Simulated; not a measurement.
RbEuS2 in space group R-3m (No. 166; Eu on 3b, S on 6c, Rb on 3a), plane-wave PAW PBE, all energies at zero smearing, with the estimated change up to a 700 eV cutoff added, with one set of potentials and settings (totals compare only within such a set). Cell of 4 atoms (1 Eu, 2 S, 1 Rb): -13844.363 eV.

```
element                            reference phase  E (eV/atom)
-------  -----------------------------------------  -----------
Eu       Cmcm, 2 atoms in the cell, spin-polarised   -8766.4964
S                       Fddd, 32 atoms in the cell    -902.0599
Rb                       Cmcm, 2 atoms in the cell   -3267.3525
```

Formation energy per atom, worked out: (-13844.363 − 1×(-8766.4964) − 2×(-902.0599) − 1×(-3267.3525))/4 = -1.599 eV/atom (-154 kJ per mol of atoms), at 0 K, without zero-point energy or fitted corrections.

The workflow started from an entry of the Crystallography Open Database (COD, 293 K). Its standing as an ambient phase is unchecked. The PBE relaxation kept the symmetry of its start; its stability against distortions is not shown here. Spin order of the final state: ferromagnetic, chosen from 4 collinear starts compared on coarse meshes (ties went to the first, and starts can fall back to one state), not a proven ground state. Caveat: open 4f shells can settle in a state that is not the lowest. No Hubbard U is applied. The references are the lowest solids computed at this level, not always the standard phases. Spin–orbit coupling is left out wherever it is not named.

Potentials: the later of the program's two PAW sets.
